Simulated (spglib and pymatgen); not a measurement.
Film: Te2Pt, P-3m1 (No. 164), a = b = 4.0470 Å, c = 5.4784 Å, α = β = 90.00°, γ = 120.00°.

Substrate: ZnO, P6₃mc (No. 186), a = b = 3.2373 Å, c = 5.2221 Å, α = β = 90.00°, γ = 120.00°; face (001).

Problem. Find a small coincidence cell for low-index faces of Te2Pt on ZnO (001), and its misfit.

Solution. This is not unique; one that fits is lattice matching after Zur and McGill, cells up to 250 Å², about 3 % in length and 1 % in angle, strain as put on the film; geometry alone, chemistry at the interface ignored.

```json
[
 {"film face": "(001)", "film meshes": "12", "substrate meshes": "19", "area (Å²)": "172.5", "side 1 (Å)": "14.11", "side 2 (Å)": "14.11", "angle (°)": "60.0", "strain 1 (%)": "+0.7", "strain 2 (%)": "+0.7"},
 {"film face": "(100)", "film meshes": "4", "substrate meshes": "10", "area (Å²)": "90.8", "side 1 (Å)": "5.61", "side 2 (Å)": "16.19", "angle (°)": "90.0", "strain 1 (%)": "+2.4", "strain 2 (%)": "-0.0"},
 {"film face": "(110)", "film meshes": "5", "substrate meshes": "22", "area (Å²)": "199.7", "side 1 (Å)": "5.61", "side 2 (Å)": "35.61", "angle (°)": "90.0", "strain 1 (%)": "+2.4", "strain 2 (%)": "+1.6"},
 {"film face": "(012)", "film meshes": "6", "substrate meshes": "24", "area (Å²)": "217.8", "side 1 (Å)": "9.71", "side 2 (Å)": "22.43", "angle (°)": "90.0", "strain 1 (%)": "-0.6", "strain 2 (%)": "+1.5"}
]
```

ZnO: Coordinates from mp-2133 of the Materials Project (computed, not measured).

Structure: Materials Project mp-399, relaxed with DFT. Analysis: spglib and pymatgen, 0.01 Å.
